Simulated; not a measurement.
Nb₂O₅:
```
CELL_PARAMETERS angstrom
      6.39724     2.44653     0.00000
     -6.39724     2.44653     0.00000
     -1.40195     0.00000     5.39929
ATOMIC_POSITIONS crystal
  Nb 0.10198 0.38256 0.24902
  Nb 0.89802 0.61744 0.75098
  Nb 0.38256 0.10198 0.25098
  Nb 0.61744 0.89802 0.74902
  O  0.13548 0.72454 0.12800
  O  0.86452 0.27546 0.87200
  O  0.72454 0.13548 0.37200
  O  0.27546 0.86452 0.62800
  O  0.89428 0.89428 0.75000
  O  0.10572 0.10572 0.25000
  O  0.55518 0.33542 0.97330
  O  0.44482 0.66458 0.02670
  O  0.33542 0.55518 0.52670
  O  0.66458 0.44482 0.47330
```

Relaxed with r²SCAN.

**Question.** Give charges and volumes of the independent atoms from Bader basins, r²SCAN (plane waves, PAW).

**Answer.** 

```json
[
 {"atom": "Nb1", "Bader charge (e)": "+2.88", "Bader volume (Å³)": "9.2"},
 {"atom": "O5", "Bader charge (e)": "-1.24", "Bader volume (Å³)": "12.4"},
 {"atom": "O9", "Bader charge (e)": "-1.13", "Bader volume (Å³)": "14.1"},
 {"atom": "O11", "Bader charge (e)": "-1.08", "Bader volume (Å³)": "13.5"}
]
```

Space group C2/c. The workflow started from a Materials Project entry (that database holds measured and hypothetical structures alike); the Crystallography Open Database files this formula in space group No. 15, but the cells were not matched. Whether it is the stable phase at ambient conditions was not checked. Symmetry was held in the r²SCAN relaxation; whether a distortion lowers the energy is not shown. No spin polarisation was allowed.

Potentials: the later of the program's two PAW sets.
